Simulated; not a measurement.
Here is the system:

F:
Space group C2/c (No. 15); a = 5.6846 Å, b = 3.6130 Å, c = 6.7631 Å, α = γ = 90.00°, β = 92.87°

```json
[
 {"atom": "F", "site": "8f", "symmetry": "1", "x": "0.2525", "y": "0.3379", "z": "0.0938"}
]
```
(The calculation used a cell of 4 atoms; values per cell refer to that cell.)

This is the PBE+D3(BJ)-relaxed structure.

### Question
All from PBE+D3(BJ) in a plane-wave PAW code, unless another level is named. Give the band gap.

### Answer
3.05 eV (direct).

### Question
Predict the valence-band maximum.

### Answer
at Γ.

Symmetry was held in the PBE+D3(BJ) relaxation. The substance is a gas or liquid at ambient conditions; this is its low-temperature solid.

Potentials: the later of the program's two PAW sets.
